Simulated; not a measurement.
Ge (diamond), relaxed and computed with several functionals (plane waves, PAW). Much of their spread follows the volume that each gives.

```json
[
 {"functional": "PBEsol", "V (Å³/atom)": "22.85", "B₀ by P(V) fit (GPa)": "67.1"},
 {"functional": "r²SCAN", "V (Å³/atom)": "22.81", "B₀ by P(V) fit (GPa)": "71.0"},
 {"functional": "PBE", "V (Å³/atom)": "23.91", "B₀ by P(V) fit (GPa)": "58.5"},
 {"functional": "LDA", "V (Å³/atom)": "22.20", "B₀ by P(V) fit (GPa)": "?"}
]
```

**Question.** Fit a straight line to ln B₀ against ln V and predict the withheld value.

**Answer.** Least squares on the 3 shown rows: ln B₀ = -3.61 × ln V + (15.527), with a scatter of 2 %. For LDA this gives 76.4. The run itself gave 71.7, outside the scatter. Three rows fix the line poorly, and LDA's volume lies outside their range. Volume isn't all that counts either: PBEsol and r²SCAN give nearly the same volume, but 67.1 and 71.0 GPa.

All cells were relaxed under the symmetry of their starts (and spin orders); stability against distortions was not tested throughout. Scalar-relativistic: spin–orbit coupling is off unless named, which matters more the heavier the elements.

Potentials: the earlier of the program's two PAW sets. The files were generated under PBE; for other functionals the program regenerates the frozen cores, and for LDA and PBEsol the local potential too.

The program is a plane-wave DFT code.
